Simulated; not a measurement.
Bi$_{2}$Te$_{3}$:
```
Bi2Te3
1.0
    2.20035     1.27037    10.53274
   -2.20035     1.27037    10.53274
    0.00000    -2.54074    10.53274
Bi Te
2 3
Direct
  0.39800   0.39800   0.39800
  0.60200   0.60200   0.60200
  0.00000   0.00000   0.00000
  0.21456   0.21456   0.21456
  0.78544   0.78544   0.78544
```

Relaxed with r²SCAN+D4. Special points in fractions of this cell's reciprocal vectors: Γ (0.000, 0.000, 0.000); T (0.500, 0.500, 0.500); H2 (0.824, 0.176, 0.500); H0 (0.500, -0.176, 0.176); L (0.500, 0.000, 0.000); S0 (0.338, -0.338, 0.000); S2 (0.662, 0.000, 0.338); F (0.500, 0.000, 0.500).

List the band energies nearest the valence-band maximum at these points for DFT-r²SCAN+D4 with PAW potentials.

In eV from the valence-band maximum; about four levels below and three above (degenerate sets whole), none deeper than 8.9 eV; points with the same levels are listed once.

```tsv
k	below	above
Γ	-1.55 -1.55 -0.80 -0.80 0.00	0.74 1.08 1.08
T	-1.31 -0.95 -0.95 -0.26	0.98 1.36 1.36
H2	-2.58 -1.65 -0.92 -0.68	1.67 1.99 2.75
L	-2.72 -1.97 -0.91 -0.56	1.04 1.65 2.92
S0	-2.86 -2.86 -1.55 -1.08 -0.64	1.62 2.40 2.41
F	-1.77 -1.64 -1.25 -1.02	1.45 1.70 2.28
```

Space group R-3m. Symmetry was held in the r²SCAN+D4 relaxation. Spin–orbit coupling is left out wherever it is not named.

Potentials: the later of the program's two PAW sets.
